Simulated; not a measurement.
Data:

AlN:
Space group Fm-3m (No. 225); a = 4.0110 Å, b = 4.0110 Å, c = 4.0110 Å, α = 90.00°, β = 90.00°, γ = 90.00°

```csv
atom,site,symmetry,x,y,z
Al,4b,m-3m,0.5000,0.5000,0.5000
N,4a,m-3m,0.0000,0.0000,0.0000
```
(The calculation used a cell of 2 atoms; values per cell refer to that cell.)

This is the LDA-relaxed structure.

Problem. All from the unnamed program at the LDA level (PAW), unless another level is named. Give the electronic dielectric constant ε∞ (DFPT).

Solution. 5.04.

Problem. Next, the Born charges (a third of the trace)?

Solution. Al +2.95, N -2.95 e.

Problem. Give the static dielectric constant ε0 (ions relaxed, cell fixed).

Solution. 17.7.

This is a known high-pressure phase of the composition, computed here at zero pressure and temperature. The LDA relaxation kept the symmetry of its start; phonons on a q-mesh show no instability.

Potentials: the later of the program's two PAW sets.
